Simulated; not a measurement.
According to the unnamed program at the PBE level (PAW), In$_{2}$Pt in the fluorite or antifluorite type structure (Fm-3m) relaxes to a = 6.478 Å. Pt has 8 nearest neighbours from 2.81 Å (cubic). Its formation energy from the elements is -0.47 eV/atom, with no fitted shifts.

Electronic character: metallic (no gap).

An equation-of-state fit gives a bulk modulus of 90.2 GPa.

The workflow started from an entry of the Crystallography Open Database (COD). Whether it is the stable phase at ambient conditions was not checked. The PBE relaxation kept the symmetry of its start; whether a distortion lowers the energy is not shown. No spin polarisation was allowed. The references are the lowest solids computed at this level, not always the standard phases. Spin–orbit coupling is left out wherever it is not named.

Potentials: the later of the program's two PAW sets.
